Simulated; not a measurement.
Input:

BAs:
```yaml
crystal:
  lattice:
    - [3.42902, 0.00000, 0.00000]
    - [-1.71451, 2.96962, 0.00000]
    - [0.00000, 0.00000, 7.40253]
  atoms:
    - { symbol: B, position: [0.00000, 0.50000, 0.33333] }
    - { symbol: B, position: [0.50000, 0.50000, 0.66667] }
    - { symbol: B, position: [0.50000, 0.00000, 0.00000] }
    - { symbol: As, position: [0.00000, 0.50000, 0.83333] }
    - { symbol: As, position: [0.50000, 0.50000, 0.16667] }
    - { symbol: As, position: [0.50000, 0.00000, 0.50000] }
```

This is the PBEsol-relaxed structure. Tensor components refer to the Cartesian frame of this cell.

Problem. All from plane-wave PAW PBEsol, unless another level is named. Estimate the piezoelectric stress constants (proper, relaxed ions, C/m²).

Solution. e14 = 0.44, e25 = -0.44.

Problem. And the Debye temperature from the elastic constants?

Solution. 722 K.

Problem. What about the highest zone-centre frequency (without LO–TO term)?

Solution. 664 cm⁻¹.

Space group P6_422. The start of the workflow was typed in or built on a structure type; neither database checked (COD, Materials Project) lists it. It is not the phase usual at ambient conditions (space group No. 216). Symmetry was held in the PBEsol relaxation; of distortions, only those at the zone centre were tested. Its formation energy is positive at this level, so the cell may be metastable or incomplete.

Potentials: the earlier of the program's two PAW sets. The files were generated under PBE; for other functionals the program regenerates the frozen cores, and for LDA and PBEsol the local potential too.
